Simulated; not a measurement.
**How far is this La₂I from the hull?**

These are results of an electronic-structure code, DFT PBE, scalar-relativistic, plane waves, PAW, not measurements. Settings: cutoff 420 eV, Γ-centred meshes spaced at most about 0.3 Å⁻¹, and about 0.25 Å⁻¹ or finer for metals (2π included), Gaussian smearing. No spin polarisation.

Formation energies are uncorrected and refer to the elements' standard structures at the same level.

All energies are static (0 K, no zero-point motion). Spin–orbit coupling, which can matter for I, is left out. In La2I Fm-3m an odd number of electrons in the primitive cell allows no gap without spin; a larger cell or a magnetic state could open one. A magnetic state wasn't ruled out in cells without spin, among them La2I Fm-3m. The reference form of I is held partly by dispersion forces, which this level lacks.

The competitors are the elements and 4 reference phases of this chemical system (from databases or known types: La2I5, LaI, LaI2, LaI3), relaxed at the same level; other known phases may be missing.

The candidate was reached from: Cs2Se type (Fm-3m).

```xyz
3
Lattice="0.0000 3.8017 3.8017 3.8017 0.0000 3.8017 3.8017 3.8017 0.0000" Properties=species:S:1:pos:R:3 pbc="T T T"
La    1.9009    1.9009    1.9009
La    5.7026    5.7026    5.7026
I     0.0000    0.0000    0.0000
```

The lowest competing mixture at this composition:

| phase | space group | source | share of atoms | ΔE_f (eV/atom) |
| --- | --- | --- | --- | --- |
| La | - | element | 0.3333 | 0.000 |
| LaI | P6_3/mmc (No. 194) | Materials Project | 0.6667 | -1.077 |

Q: What are the hull's energy here, the candidate's formation energy and its margin?

A: The hull lies at -0.718 eV/atom, the weighted sum of the last column. The candidate has -0.327 eV/atom, which is 0.39 eV/atom above it. The candidate matches no cell in the subsets of the Crystallography Open Database and the Materials Project at hand. A phase this far over the hull is unlikely to be made. It has the anti-fluorite type.
